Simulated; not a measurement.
A run. Input:

Input:
```yaml
crystal:
  lattice:
    - [-1.725, 1.725, 5.84]
    - [1.725, -1.725, 5.84]
    - [1.725, 1.725, -5.84]
  atoms:
    - { symbol: Nb, position: [0.5, 0.5, 0.0] }
    - { symbol: Nb, position: [0.25, 0.75, 0.5] }
    - { symbol: As, position: [0.916, 0.916, 0.0] }
    - { symbol: As, position: [0.666, 0.166, 0.5] }
kpoints:
  mp_grid: { grid: [10, 10, 10] }
basis: { xc_grid: 2 }
hamiltonian:
  xc: pbe
  pseudopotentials: { kind: paw }
scf:
  occupations: { method: gaussian, width: 0.05 }
relax:
  f_tol: 0.02
  max_steps: 150
  cell: {}
output: { eigenvalues: true }
```

Output (shortened):

```
basis.fft_grid_basis auto: the FFT boxes are laid along the combinations [[1, 0, 1], [0, 1, 1], [0, 0, 1]] of the cell's own vectors, 3.450, 3.450 and 6.329 Å …
Pseudopotential: Nb, paw, valence charge 13
Pseudopotential: As, paw, valence charge 15
Functional definition: PBE
Crystal: 4 atoms, lattice volume = 69.511 Å³
Basis set: ecut = 420 eV, 1371 PW (Γ), FFT grids on a1+a3, a2+a3, a3, exchange–correlation on 48×48×90 points (8 copies of the dense FFT grid, shifted against one another)
Bands: 34, of which v1, the nominal top of the filled ones, is band 28 counted from 1 (27 counted from 0)
Symmetry: 8 space group operations
Space group: I41md (ITA 109), of the structure as read, at distance tolerance 4.1e-5 Å
k-points: 102 of 1000 (time reversal used)
SCF iter   1: F=—  HF=-18819.577830 eV  |F-HF|=—  |Δ(HF+E_count)|=         —  Δρ=7.24e-3  dr2=2.48e-2  ethr=1.77e-3  ⟨swp⟩=5.9  Hψ=13985  notcnv=0
preconditioner: auto → Kerker (q_TF=auto, 2.632 Å⁻¹)
SCF iter   2: F=—  HF=-18819.577229 eV  |F-HF|=—  |Δ(HF+E_count)|=   6.01e-4  Δρ=4.25e-3  dr2=8.35e-3  ethr=4.43e-5  ⟨swp⟩=1.0  Hψ=4287  notcnv=0
SCF iter   3: F=—  HF=-18819.577784 eV  |F-HF|=—  |Δ(HF+E_count)|=   5.55e-4  Δρ=6.35e-4  dr2=2.42e-4  ethr=1.49e-5  ⟨swp⟩=2.5  Hψ=5114  notcnv=0
SCF iter   4: F=—  HF=-18819.577690 eV  |F-HF|=—  |Δ(HF+E_count)|=   9.39e-5  Δρ=2.97e-4  dr2=6.84e-5  ethr=4.33e-7  ⟨swp⟩=2.0  Hψ=5847  notcnv=0
SCF iter   5: F=—  HF=-18819.577685 eV  |F-HF|=—  |Δ(HF+E_count)|=   4.82e-6  Δρ=8.48e-5  dr2=6.41e-6  ethr=1.22e-7  ⟨swp⟩=2.1  Hψ=4214  notcnv=0
SCF iter   6: F=—  HF=-18819.577684 eV  |F-HF|=—  |Δ(HF+E_count)|=   1.05e-6  Δρ=1.81e-5  dr2=3.02e-7  ethr=1.14e-8  ⟨swp⟩=3.0  Hψ=6003  notcnv=0
SCF iter   7: F=-18819.577684 eV  HF=-18819.577684 eV  |F-HF|=1.00e-9  |Δ(HF+E_count)|=   1.32e-8  Δρ=3.94e-6  dr2=1.13e-8  ethr=1.79e-10  ⟨swp⟩=7.8  Hψ=12434  notcnv=0
SCF 1 converged in 7 iterations: F = -18819.577684 eV  dr2 = 1.13e-8
relax step   1: F+E_penalty+E_count = -18819.57768392 eV  Δ(F+E_penalty+E_count) = +0.000e0 eV  max|allowed force component| = 2.929e-1 eV/Å  Δτ_max = 0.0000 Å  P = +3.475 GPa  Ω = 69.511 Å³  (7 SCF iters, dr2 threshold 1.00e-7 eV, accepted)
Crystal: 4 atoms, lattice volume = 72.321 Å³
Basis set: ecut = 420 eV, 1403 PW (Γ), FFT grids on a1+a3, a2+a3, a3, exchange–correlation on 48×48×90 points (8 copies of the dense FFT grid, shifted against one another)
iter 1 solved again at ethr=4.23e-6 eV; its pass at ethr=3.10e-3 eV (dr2=2.37e-3 eV) is discarded
SCF iter   1: F=—  HF=-18819.583516 eV  |F-HF|=—  |Δ(HF+E_count)|=         —  Δρ=2.28e-3  dr2=2.37e-3  ethr=4.23e-6  ⟨swp⟩=1.5  Hψ=17353  notcnv=0
preconditioner: auto → Kerker (q_TF=auto, 2.614 Å⁻¹)
SCF iter   2: F=—  HF=-18819.583523 eV  |F-HF|=—  |Δ(HF+E_count)|=   7.41e-6  Δρ=1.41e-3  dr2=9.67e-4  ethr=4.22e-6  ⟨swp⟩=1.0  Hψ=3468  notcnv=0
SCF iter   3: F=—  HF=-18819.583523 eV  |F-HF|=—  |Δ(HF+E_count)|=   4.36e-7  Δρ=2.11e-4  dr2=3.91e-5  ethr=1.73e-6  ⟨swp⟩=2.2  Hψ=4145  notcnv=0
SCF iter   4: F=—  HF=-18819.583531 eV  |F-HF|=—  |Δ(HF+E_count)|=   7.63e-6  Δρ=8.68e-5  dr2=6.55e-6  ethr=6.98e-8  ⟨swp⟩=2.0  Hψ=6053  notcnv=0
SCF iter   5: F=—  HF=-18819.583529 eV  |F-HF|=—  |Δ(HF+E_count)|=   1.72e-6  Δρ=3.17e-5  dr2=9.08e-7  ethr=1.17e-8  ⟨swp⟩=2.0  Hψ=6121  notcnv=0
SCF iter   6: F=-18819.583529 eV  HF=-18819.583529 eV  |F-HF|=2.40e-9  |Δ(HF+E_count)|=   6.52e-8  Δρ=7.55e-6  dr2=5.33e-8  ethr=7.14e-10  ⟨swp⟩=5.0  Hψ=12504  notcnv=0
SCF 2 converged in 6 iterations: F = -18819.583529 eV  dr2 = 5.33e-8
relax step   2: F+E_penalty+E_count = -18819.58352944 eV  Δ(F+E_penalty+E_count) = -5.846e-3 eV  max|allowed force component| = 1.146e-1 eV/Å  Δτ_max = 0.0185 Å  P = -3.144 GPa  Ω = 72.321 Å³  energy of the carried Pulay correction = -5.008e-4 eV  (6 SCF …
Crystal: 4 atoms, lattice volume = 70.967 Å³
Basis set: ecut = 420 eV, 1395 PW (Γ), FFT grids on a1+a3, a2+a3, a3, exchange–correlation on 48×48×90 points (8 copies of the dense FFT grid, shifted against one another)
iter 1 solved again at ethr=6.09e-7 eV; its pass at ethr=3.10e-3 eV (dr2=3.41e-4 eV) is discarded
SCF iter   1: F=—  HF=-18819.599335 eV  |F-HF|=—  |Δ(HF+E_count)|=         —  Δρ=8.98e-4  dr2=3.62e-4  ethr=6.09e-7  ⟨swp⟩=1.1  Hψ=15929  notcnv=0
preconditioner: auto → Kerker (q_TF=auto, 2.623 Å⁻¹)
SCF iter   2: F=—  HF=-18819.599350 eV  |F-HF|=—  |Δ(HF+E_count)|=   1.51e-5  Δρ=5.57e-4  dr2=1.48e-4  ethr=6.09e-7  ⟨swp⟩=1.0  Hψ=3468  notcnv=0
SCF iter   3: F=—  HF=-18819.599354 eV  |F-HF|=—  |Δ(HF+E_count)|=   3.75e-6  Δρ=9.08e-5  dr2=7.15e-6  ethr=2.63e-7  ⟨swp⟩=2.1  Hψ=4151  notcnv=0
SCF iter   4: F=—  HF=-18819.599353 eV  |F-HF|=—  |Δ(HF+E_count)|=   1.09e-6  Δρ=4.18e-5  dr2=1.49e-6  ethr=1.28e-8  ⟨swp⟩=2.0  Hψ=5968  notcnv=0
iter 5 did not close the SCF: its close was put off for the readings that it lacked (scf_convergence_deferred on its scf_iter line)
SCF iter   5: F=-18819.599353 eV  HF=-18819.599353 eV  |F-HF|=1.27e-8  |Δ(HF+E_count)|=   1.63e-7  Δρ=1.27e-5  dr2=1.58e-7  ethr=2.67e-9  ⟨swp⟩=2.0  Hψ=6120  notcnv=0
SCF iter   6: F=-18819.599353 eV  HF=-18819.599353 eV  |F-HF|=5.82e-10  |Δ(HF+E_count)|=   8.69e-9  Δρ=3.21e-6  dr2=9.35e-9  ethr=2.82e-10  ⟨swp⟩=2.0  Hψ=10742  notcnv=0
SCF 3 converged in 6 iterations: F = -18819.599353 eV  dr2 = 9.35e-9
relax step   3: F+E_penalty+E_count = -18819.59935265 eV  Δ(F+E_penalty+E_count) = -1.582e-2 eV  max|allowed force component| = 2.808e-4 eV/Å  Δτ_max = 0.0056 Å  P = -0.169 GPa  Ω = 70.967 Å³  energy of the carried Pulay correction = -2.622e-4 eV  (6 SCF …
Crystal: 4 atoms, lattice volume = 70.908 Å³
iter 1 solved again at ethr=2.17e-8 eV; its pass at ethr=3.10e-3 eV (dr2=1.22e-5 eV) is discarded
SCF iter   1: F=—  HF=-18819.599419 eV  |F-HF|=—  |Δ(HF+E_count)|=         —  Δρ=1.40e-4  dr2=1.46e-5  ethr=2.17e-8  ⟨swp⟩=3.0  Hψ=15706  notcnv=0
preconditioner: auto → Kerker (q_TF=auto, 2.623 Å⁻¹)
SCF iter   2: F=—  HF=-18819.599424 eV  |F-HF|=—  |Δ(HF+E_count)|=   4.76e-6  Δρ=8.58e-5  dr2=5.97e-6  ethr=2.17e-8  ⟨swp⟩=1.0  Hψ=3468  notcnv=0
SCF iter   3: F=—  HF=-18819.599422 eV  |F-HF|=—  |Δ(HF+E_count)|=   1.76e-6  Δρ=1.39e-5  dr2=1.86e-7  ethr=1.07e-8  ⟨swp⟩=2.0  Hψ=4470  notcnv=0
iter 4 did not close the SCF: its close was put off for the readings that it lacked (scf_convergence_deferred on its scf_iter line)
SCF iter   4: F=-18819.599422 eV  HF=-18819.599422 eV  |F-HF|=1.12e-8  |Δ(HF+E_count)|=   8.77e-8  Δρ=7.82e-6  dr2=3.61e-8  ethr=3.31e-10  ⟨swp⟩=2.0  Hψ=6092  notcnv=0
iter 5 did not close the SCF: its close was put off for the readings that it lacked (scf_convergence_deferred on its scf_iter line)
SCF iter   5: F=-18819.599422 eV  HF=-18819.599422 eV  |F-HF|=4.00e-10  |Δ(HF+E_count)|=   5.54e-9  Δρ=1.94e-6  dr2=2.27e-9  ethr=6.44e-11  ⟨swp⟩=2.3  Hψ=5892  notcnv=0
SCF iter   6: F=-18819.599422 eV  HF=-18819.599422 eV  |F-HF|=4.37e-11  |Δ(HF+E_count)|=  7.28e-12  Δρ=4.11e-7  dr2=1.65e-10  ethr=4.05e-12  ⟨swp⟩=1.7  Hψ=8641  notcnv=0
SCF 4 converged in 6 iterations: F = -18819.599422 eV  dr2 = 1.65e-10
relax step   4: F+E_penalty+E_count = -18819.59942238 eV  Δ(F+E_penalty+E_count) = -6.973e-5 eV  max|allowed force component| = 2.999e-3 eV/Å  Δτ_max = 0.0005 Å  P = -0.006 GPa  Ω = 70.908 Å³  energy of the carried Pulay correction = -2.515e-4 eV  (6 SCF …
Crystal: 4 atoms, lattice volume = 70.908 Å³
iter 1 solved again at ethr=1.52e-8 eV; its pass at ethr=3.10e-3 eV (dr2=8.49e-6 eV) is discarded
SCF iter   1: F=—  HF=-18819.599665 eV  |F-HF|=—  |Δ(HF+E_count)|=         —  Δρ=4.01e-5  dr2=8.06e-8  ethr=1.52e-8  ⟨swp⟩=3.5  Hψ=22571  notcnv=0
preconditioner: auto → Kerker (q_TF=auto, 2.623 Å⁻¹)
SCF iter   2: F=—  HF=-18819.599674 eV  |F-HF|=—  |Δ(HF+E_count)|=   8.29e-6  Δρ=2.12e-5  dr2=3.22e-8  ethr=1.44e-10  ⟨swp⟩=2.0  Hψ=5746  notcnv=0
SCF iter   3: F=—  HF=-18819.599674 eV  |F-HF|=—  |Δ(HF+E_count)|=   6.20e-7  Δρ=6.66e-6  dr2=4.04e-9  ethr=5.74e-11  ⟨swp⟩=2.7  Hψ=6443  notcnv=0
SCF iter   4: F=—  HF=-18819.599674 eV  |F-HF|=—  |Δ(HF+E_count)|=   5.52e-8  Δρ=7.71e-7  dr2=1.88e-10  ethr=7.21e-12  ⟨swp⟩=2.0  Hψ=6125  notcnv=0
iter 5 did not close the SCF: its close was put off for the readings that it lacked (scf_convergence_deferred on its scf_iter line)
SCF iter   5: F=-18819.599674 eV  HF=-18819.599674 eV  |F-HF|=7.28e-12  |Δ(HF+E_count)|=  3.46e-10  Δρ=9.28e-8  dr2=6.63e-12  ethr=1.00e-12  ⟨swp⟩=2.0  Hψ=6122  notcnv=0
SCF iter   6: F=-18819.599674 eV  HF=-18819.599674 eV  |F-HF|=3.64e-12  |Δ(HF+E_count)|=    0.00e0  Δρ=1.72e-8  dr2=3.63e-13  ethr=1.00e-12  ⟨swp⟩=2.0  Hψ=10202  notcnv=0
SCF 5 converged in 6 iterations: F = -18819.599674 eV  dr2 = 3.63e-13
relax step   5: F+E_penalty+E_count = -18819.59967428 eV  Δ(F+E_penalty+E_count) = -2.519e-4 eV  max|allowed force component| = 2.998e-3 eV/Å  Δτ_max = 0.0000 Å  P = -0.005 GPa  Ω = 70.908 Å³  stress off target by 1.67e-2 GPa  SCF on the basis re-selected at …
basis re-selected at this cell: Δ(F+E_penalty+E_count) = -2.519e-4 eV, ΔP = +0.001 GPa vs the last step
the relaxation is at rest under the 8 symmetry operations that the run kept from its start: a minimum is not shown …
SCF converged after 6 iterations
Free energy (F): -18819.599674 eV
Harris-Foulkes:  -18819.599674 eV  (|F-HF|=3.64e-12)
Internal energy: -18819.598550 eV  (E = F + TS)
E sigma→0 (E₀):  -18819.599112 eV
Entropy (-TS):   -0.001125 eV (-0.281 meV/atom)
Fermi energy:    15.937240 eV
--- Per-component energies (eV) ---
  E_band       = -503.905384
  E_kinetic    = 996.626471
  E_local      = -4387.549348  (includes V_loc(G=0)·N_el)
  E_nonlocal   = -1101.158472
  E_hartree    = 2163.967809
  E_xc         = -511.233016
  E_vxc        = -587.060879  (∫ρ·V_xc dr)
  E_paw        = -9818.504359  (= ΣΔE_a)
  E_vpaw       = 247.301215  (= ΣTr[D̂ρ^β])
  E_aug_tail   = 0.000028  (compensation charges beyond the density's cutoff)
  E_ewald      = -6161.747662
  E_smearing   = -0.001125  (= −TS)
  E_closure    =  0.000000  (closes the sum)
  Σ components = -18819.599674   (vs F -18819.599674, Δ=0.00e0)
  [band-id]    e_kinetic+e_local+e_nonlocal+2·e_hartree+e_vxc+e_vpaw+e_augmentation_tail = -503.905366   (vs E_band -503.905384, Δ=1.81e-5)
--- Forces (eV/Å), atoms counted from 1 ---
  atom   1  Nb     0.00000000     0.00000000    -0.00299814
  atom   2  Nb     0.00000000     0.00000000    -0.00299814
  atom   3  As     0.00000000     0.00000000     0.00299817
  atom   4  As     0.00000000     0.00000000     0.00299817
  max |Σ_I F_I| component: 5.16e-8 eV/Å
--- Stress (GPa, compression-positive) ---
        0.000253       0.000000       0.000000
        0.000000       0.000253       0.000000
        0.000000       0.000000      -0.016715
  P = ⅓ Tr σ = -0.0054 GPa (-0.054 kbar)
--- Band table (eV; the first three rows and the last of 102) ---
  k-point 0: bands = ["-39.2077", "-39.1820", "-19.5546", "-19.5546", "-19.5415", "-19.5372", "-19.5350", "-19.5336", "-19.5285", "-19.5285", "-19.5278", "-19.5255", "-15.4056", "-15.3102", "-15.3102", "-15.1692", "-15.1692", "-15.1158", "2.8244", "5.0076", …
  k-point 1: bands = ["-39.2050", "-39.1806", "-19.5553", "-19.5540", "-19.5407", "-19.5373", "-19.5363", "-19.5356", "-19.5283", "-19.5282", "-19.5261", "-19.5246", "-15.3965", "-15.3279", "-15.3235", "-15.1876", "-15.1818", "-15.1151", "3.0601", "5.0821", …
  k-point 2: bands = ["-39.1977", "-39.1772", "-19.5574", "-19.5523", "-19.5414", "-19.5392", "-19.5383", "-19.5361", "-19.5278", "-19.5277", "-19.5229", "-19.5221", "-15.3929", "-15.3723", "-15.3357", "-15.2303", "-15.2135", "-15.1184", "3.6790", "5.2268", …
  k-point 101: bands = ["-39.1949", "-39.1949", "-19.5561", "-19.5561", "-19.5387", "-19.5387", "-19.5343", "-19.5343", "-19.5273", "-19.5273", "-19.5268", "-19.5268", "-15.3176", "-15.3176", "-15.2627", "-15.2627", "-15.1617", "-15.1617", "3.7238", "3.7238", …
--- Relaxed structure (4 steps of the walk, 4 accepted, 1 SCFs on fresh bases) ---
  F+E_penalty+E_count = -18819.59967428 eV   max|allowed force component| = 2.998e-3 eV/Å   (the final SCF, on the basis selected at the relaxed cell)
  cell:  # Å, volume = 70.9077 Å³
    - [-1.7361393164828973, 1.7361393164828973, 5.881178927485628]
    - [1.7361393164828973, -1.7361393164828973, 5.881178927485628]
    - [1.7361393164828973, 1.7361393164828973, -5.881178927485628]
  atoms:
    - { symbol: Nb, position: [0.49894613924843684, 0.49894613924843684, 0.0] }
    - { symbol: Nb, position: [0.2489461392484369, 0.7489461392484369, 0.49999999999999994] }
    - { symbol: As, position: [0.9170538607515631, 0.9170538607515631, 0.0] }
    - { symbol: As, position: [0.667053860751563, 0.16705386075156306, 0.5] }
```

Cost: roughly 80 core-seconds on shared cores.

Space group I4_1md. The PBE relaxation kept the symmetry of its start. No spin polarisation was allowed. Scalar-relativistic: spin–orbit coupling is off unless named, which matters more the heavier the elements.

Potentials: the later of the program's two PAW sets.

The program is a plane-wave DFT code.
